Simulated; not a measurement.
MgF₂:
```xyz
3
Lattice="3.0590 0.0000 0.0000 -1.5295 2.6492 0.0000 0.0000 0.0000 30.0000" Properties=species:S:1:pos:R:3 pbc="T T F"
F      1.5295     0.8831    14.0659
Mg     0.0000     0.0000    15.0000
F      0.0000     1.7661    15.9341
```
Free-standing layer in the xy plane with vacuum along z and no interaction between images.

Relaxed with r²SCAN+D4. 

### Question
HSE06 on this cell (PAW) gives a gap of 9.85 eV. What does r²SCAN+D4 give?

### Answer
8.71 eV.

Cost on shared cores: the r²SCAN+D4 run (SCF on a 12×12×1 mesh, then bands and DOS) roughly 100 core-seconds, the HSE06 run (SCF on 9×9×1, then a few points) around 7 core-minutes (rough); the tasks are unlike.

Space group P-3m1 (1T MX2-type). The layer was typed in or built on a layer type; whether it exists free-standing was not checked. The cell was relaxed with r²SCAN+D4 under the symmetry of its start; whether a distortion lowers the energy is not shown.

Potentials: the later of the program's two PAW sets.

The program is a plane-wave DFT code.
